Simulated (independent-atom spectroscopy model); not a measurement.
NaTl₂MoF₆: X-ray fluorescence

Material: NaTl₂MoF₆, density 6.588 g/cm³ (from a cell in the Crystallography Open Database). Calculated with the Sherman equation for a thick sample under monochromatic light: primary fluorescence only, ideal detector. Only a fixed set of main lines is modelled (Kα, Kβ; from Sc Lℓ, Lη, Lα, Lβ1-4,6,15, Lγ1-3; from Gd Mα and Mβ, which are rough), and Siegbahn partners within 80 eV are merged at their weighted mean. Lines under 1 keV or 0.3 % are left out.

Conditions: 17.479 keV photons, incidence 60°, take-off 40° from the surface.

```tsv
energy (keV)	assignment	relative intensity	depth (μm)
2.270	Tl Mα1,2	2.6	1.1
2.362	Tl Mβ	1.7	1.2
8.953	Tl Lℓ	4.6	5.3
10.172	Tl Lα2	11.2	6.6
10.268	Tl Lα1	100.0	6.6
10.994	Tl Lη	1.9	7.4
11.812	Tl Lβ6	1.7	8.1
11.931	Tl Lβ4	6.6	8.2
12.213	Tl Lβ1	79.8	8.5
12.269	Tl Lβ2,15	27.2	8.5
12.390	Tl Lβ3	7.7	8.6
14.291	Tl Lγ1	13.1	6.9
14.625	Tl Lγ2	1.5	7.1
14.738	Tl Lγ3	1.5	6.0
```

The depth is the 1/e sampling depth of each line in this geometry.

No peak is listed for Na, Mo, F: its lines are not excited, lie outside the range or fall under the cut.
